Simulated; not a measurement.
Input:

BaO:
```cif
data_BaO
_chemical_formula_sum 'Ba1 O1'
_space_group_name_H-M_alt 'P 1'
_space_group_IT_number 1
_cell_length_a 3.84241
_cell_length_b 3.84241
_cell_length_c 3.84241
_cell_angle_alpha 60.000
_cell_angle_beta 60.000
_cell_angle_gamma 60.000
loop_
_space_group_symop_operation_xyz
  'x, y, z'
loop_
_atom_site_label
_atom_site_type_symbol
_atom_site_fract_x
_atom_site_fract_y
_atom_site_fract_z
_atom_site_occupancy
Ba1 Ba 0.00000 0.00000 0.00000 1
O1 O 0.50000 0.50000 0.50000 1
```

This is the LDA-relaxed structure.

Question: All from LDA in a plane-wave PAW code, unless another level is named. Predict the electronic dielectric constant ε∞ (DFPT).

Answer: 4.28.

Question: Predict the static dielectric constant ε0 (ions relaxed, cell fixed).

Answer: 94.9.

Space group Fm-3m (rock salt). The LDA relaxation kept the symmetry of its start; phonons on a q-mesh show no instability. Scalar-relativistic: spin–orbit coupling is off unless named, which matters more the heavier the elements.

Potentials: the later of the program's two PAW sets.
